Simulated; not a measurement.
Input:

Input:
```yaml
crystal:
  lattice:
    - [0.0, 2.8451885801, 2.8451885801]
    - [2.8451885801, 0.0, 2.8451885801]
    - [2.8451885801, 2.8451885801, 0.0]
  atoms:
    - { symbol: Li, position: [0.25, 0.25, 0.25] }
    - { symbol: Li, position: [0.75, 0.75, 0.75] }
    - { symbol: S, position: [0.0, 0.0, 0.0] }
kpoints:
  mp_grid: { grid: [8, 8, 8] }
  band_path:
    path:
      - [[0.0, 0.0, 0.0], [0.5, 0.0, 0.5], [0.625, 0.25, 0.625]]  # Γ-X-U
      - [[0.375, 0.375, 0.75], [0.0, 0.0, 0.0], [0.5, 0.5, 0.5], [0.5, 0.25, 0.75], [0.5, 0.0, 0.5]]  # K-Γ-L-W-X
      - [VBM, CBM]
    npoints: 18
hamiltonian:
  xc: r2scan
  pseudopotentials: { kind: paw }
scf:
  n_extra_bands: 8
  convergence: { dr2_threshold: 0.0000000001 }
  occupations: { method: fixed }
checkpoint: { write: static.run }
output:
  forces: true
  stress: true
  eigenvalues: true
  cutoff_correction: 700 eV
  dos:
    e_range: [-15.0, 12.0]
    de: 0.05
    nscf_kmesh: { grid: [13, 13, 13] }
    projected: { site_lists: { cell: [Li, S] } }
```

Output (shortened):

```
Pseudopotential: Li, paw, valence charge 3
Pseudopotential: S, paw, valence charge 6
Functional definition: r2SCAN
Crystal: 3 atoms, lattice volume = 46.064 Å³
Basis set: ecut = 500 eV, 1211 PW (Γ), exchange–correlation on 120×120×120 points (64 copies of the dense FFT grid, shifted against one another)
Bands: 14, of which v1, the nominal top of the filled ones, is band 6 counted from 1 (5 counted from 0)
Symmetry: 48 space group operations
Space group: Fm-3m (ITA 225), of the structure as read, at distance tolerance 3.6e-5 Å
k-points: 29 of 512
SCF iter   1: F=—  HF=-1320.550670 eV  |F-HF|=—  |Δ(HF+E_count)|=         —  Δρ=3.60e-3  dr2=2.95e-3  dr2_τ=6.89e-3  ethr=1.77e-3  ⟨swp⟩=4.7  Hψ=2099  notcnv=0  defer=162
preconditioner: auto → none
SCF iter   2: F=—  HF=-1320.615700 eV  |F-HF|=—  |Δ(HF+E_count)|=   6.50e-2  Δρ=2.02e-3  dr2=1.18e-3  dr2_τ=2.79e-5  ethr=2.46e-5  ⟨swp⟩=3.0  Hψ=934  notcnv=0  defer=167
SCF iter   3: F=—  HF=-1320.616084 eV  |F-HF|=—  |Δ(HF+E_count)|=   3.83e-4  Δρ=2.71e-4  dr2=4.74e-5  dr2_τ=4.71e-6  ethr=9.85e-6  ⟨swp⟩=2.6  Hψ=493  notcnv=0  defer=168
SCF iter   4: F=—  HF=-1320.616123 eV  |F-HF|=—  |Δ(HF+E_count)|=   3.91e-5  Δρ=8.53e-5  dr2=2.08e-6  dr2_τ=1.71e-7  ethr=3.95e-7  ⟨swp⟩=2.0  Hψ=489  notcnv=0  defer=158
SCF iter   5: F=—  HF=-1320.616127 eV  |F-HF|=—  |Δ(HF+E_count)|=   4.66e-6  Δρ=3.78e-5  dr2=5.78e-7  dr2_τ=3.95e-8  ethr=1.73e-8  ⟨swp⟩=2.6  Hψ=514  notcnv=0  defer=81
SCF iter   6: F=—  HF=-1320.616126 eV  |F-HF|=—  |Δ(HF+E_count)|=   9.18e-7  Δρ=1.03e-5  dr2=6.05e-8  dr2_τ=2.52e-9  ethr=4.82e-9  ⟨swp⟩=2.0  Hψ=441  notcnv=0  defer=81
SCF iter   7: F=—  HF=-1320.616126 eV  |F-HF|=—  |Δ(HF+E_count)|=   4.28e-8  Δρ=2.24e-6  dr2=2.71e-9  dr2_τ=5.03e-11  ethr=5.04e-10  ⟨swp⟩=2.1  Hψ=415  notcnv=0  defer=81
SCF iter   8: F=-1320.616126 eV  HF=-1320.616126 eV  |F-HF|=2.41e-11  |Δ(HF+E_count)|=  6.33e-10  Δρ=3.41e-7  dr2=3.74e-11  dr2_τ=1.33e-12  ethr=1.00e-12  ⟨swp⟩=8.0  Hψ=2403  notcnv=0
SCF 1 converged in 8 iterations: F = -1320.616126 eV  dr2 = 3.74e-11
NSCF: frozen V_eff on 16 k-points
NSCF: frozen V_eff on 16 k-points
NSCF: frozen V_eff on 16 k-points
NSCF: frozen V_eff on 5 k-points
NSCF: frozen V_eff on 5 k-points
NSCF: frozen V_eff on 11 k-points
NSCF: frozen V_eff on 9 k-points
NSCF: frozen V_eff on 5 k-points
NSCF: frozen V_eff on 9 k-points
NSCF: frozen V_eff on 4 k-points
NSCF: frozen V_eff on 6 k-points
NSCF: frozen V_eff on 4 k-points
NSCF: frozen V_eff on 6 k-points
NSCF: frozen V_eff on 4 k-points
NSCF: frozen V_eff on 129 k-points
NSCF: frozen V_eff on 84 k-points
SCF converged after 8 iterations
Free energy (F): -1320.616126 eV
Harris-Foulkes:  -1320.616126 eV  (|F-HF|=2.41e-11)
Internal energy: -1320.616126 eV  (E = F + TS)
E sigma→0 (E₀):  -1320.616126 eV
Estimated correction to a cutoff of 700 eV: -0.001377 eV
Fermi energy:    2.096081 eV
--- Per-component energies (eV) ---
  E_band       = -187.050146
  E_kinetic    = 152.811940
  E_local      = -368.251277  (includes V_loc(G=0)·N_el)
  E_nonlocal   = -38.375718
  E_hartree    = 112.149230
  E_xc         = -114.436323
  E_vxc        = -126.820814  (∫ρ·V_xc dr)
  E_paw        = -653.273127  (= ΣΔE_a)
  E_vpaw       = -37.083658  (= ΣTr[D̂ρ^β])
  E_aug_tail   = -0.000206  (compensation charges beyond the density's cutoff)
  E_vtau       = 6.371092  (kinetic-family band-sum trace: ∫τ·v_τ [+ j·A + Jᵃ·Aᵃ] dr)
  E_ewald      = -411.130879
  E_core_change = -0.109767  (= ΣΔE_core)
  E_smearing   =  0.000000  (= −TS)
  E_closure    = 0.000000  (closes the sum)
  Σ components = -1320.616126   (vs F -1320.616126, Δ=0.00e0)
  [band-id]    e_kinetic+e_local+e_nonlocal+2·e_hartree+e_vxc+e_vpaw+e_augmentation_tail+e_vtau = -187.050182   (vs E_band -187.050146, Δ=-3.61e-5)
--- Forces (eV/Å), atoms counted from 1 ---
  atom   1  Li     0.00000000     0.00000000     0.00000000
  atom   2  Li     0.00000000     0.00000000     0.00000000
  atom   3  S      0.00000000     0.00000000     0.00000000
  max |Σ_I F_I| component: 4.16e-17 eV/Å
--- Stress (GPa, compression-positive) ---
        0.006293       0.000000       0.000000
        0.000000       0.006293       0.000000
        0.000000       0.000000       0.006293
  P = ⅓ Tr σ = 0.0063 GPa (0.063 kbar)
--- Band table (eV; the first three rows and the last of 29) ---
  k-point 0: bands = ["-43.3782", "-43.3363", "-9.4176", "2.0961", "2.0961", "2.0961", "7.0545", "9.0081", "9.0081", "9.0081", "13.8048", "13.8048", "15.5298", "15.5298"]
  k-point 1: bands = ["-43.3765", "-43.3378", "-9.3577", "1.5068", "2.0094", "2.0094", "7.4882", "9.2501", "9.2501", "9.3623", "12.9358", "12.9358", "15.6510", "17.0291"]
  k-point 2: bands = ["-43.3716", "-43.3420", "-9.2039", "0.4003", "1.8199", "1.8199", "8.1770", "9.5639", "9.5639", "10.2263", "12.6084", "12.6084", "16.0404", "19.4118"]
  k-point 28: bands = ["-43.3561", "-43.3561", "-8.8136", "0.2406", "0.2406", "0.3425", "8.0528", "10.1720", "11.7023", "11.7023", "15.1247", "15.1247", "15.4802", "17.3213"]
```

Cost: very roughly 8 core-seconds on shared cores.

Symmetry was held in the r²SCAN relaxation.

Potentials: the later of the program's two PAW sets.

The program is a plane-wave DFT code.
